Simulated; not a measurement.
RbF:
```yaml
crystal:
  lattice:
    - [0.00000, 2.87168, 2.87168]
    - [2.87168, 0.00000, 2.87168]
    - [2.87168, 2.87168, 0.00000]
  atoms:
    - { symbol: Rb, position: [0.00000, 0.00000, 0.00000] }
    - { symbol: F, position: [0.50000, 0.50000, 0.50000] }
```

DFT-PBE with PAW potentials gives a gap of 5.51 eV without spin–orbit coupling, maximum at X, minimum at Γ.

Question: What happens when spin–orbit coupling is switched on?

Answer: The gap shrinks by 0.02 eV, to 5.49 eV; maximum at X, minimum at Γ.

Question: Give the electron effective mass with spin–orbit coupling.

Answer: 0.48 mₑ (isotropic).

Question: Give the hole effective mass with spin–orbit coupling.

Answer: 2.2, 2.2, 18 mₑ (principal values).

Space group Fm-3m (rock salt). The cell was relaxed with PBE under the symmetry of its start; phonons on a q-mesh show no instability.

Potentials: the later of the program's two PAW sets.
